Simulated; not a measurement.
CaF$_{2}$:
```cif
data_Ca4F8
_chemical_formula_sum 'Ca4 F8'
_space_group_name_H-M_alt 'Pnma'
_space_group_IT_number 62
_space_group_name_Hall '-P 2ac 2n'
_cell_length_a 5.90341
_cell_length_b 3.56420
_cell_length_c 6.95220
_cell_angle_alpha 90.000
_cell_angle_beta 90.000
_cell_angle_gamma 90.000
loop_
_atom_site_label
_atom_site_type_symbol
_atom_site_symmetry_multiplicity
_atom_site_Wyckoff_symbol
_atom_site_fract_x
_atom_site_fract_y
_atom_site_fract_z
_atom_site_occupancy
Ca1 Ca 4 c 0.24948 0.75000 0.39165 1
F1 F 4 c 0.48171 0.25000 0.16272 1
F2 F 4 c 0.14204 0.75000 0.07571 1
```

Relaxed at zero pressure with plane-wave PAW PBEsol.

Q: The volume is raised by 6 % and shape and atoms relax at that volume. What pressure results, and how do the axes share the change?

A: -3.6 GPa; a 1.4 %, b 2.5 %, c 2.0 %; the energy rises by 9 meV/atom.

Q: The gap sampled on the k-mesh is 7.71 eV before. And after?

A: 7.29 eV.

Q: Give the new structure.

A: 
Space group Pnma (No. 62); a = 5.9847 Å, b = 3.6530 Å, c = 7.0924 Å, α = β = γ = 90.00°

```json
[
 {"atom": "Ca", "site": "4c", "symmetry": ".m.", "x": "0.2462", "y": "0.7500", "z": "0.4000"},
 {"atom": "F", "site": "4c", "symmetry": ".m.", "x": "0.4923", "y": "0.2500", "z": "0.1554"},
 {"atom": "F", "site": "4c", "symmetry": ".m.", "x": "0.1393", "y": "0.7500", "z": "0.0816"}
]
```

The phase is kept; no other phase was compared at this pressure.

The first step of the workflow began from a Materials Project structure, measured or hypothetical; the Crystallography Open Database copy checked does not list it. It is not the phase usual at ambient conditions (space group No. 225). The PBEsol relaxation kept the symmetry of its start; its stability against distortions is not shown here.

Potentials: the earlier of the program's two PAW sets. The files were generated under PBE; for other functionals the program regenerates the frozen cores, and for LDA and PBEsol the local potential too.
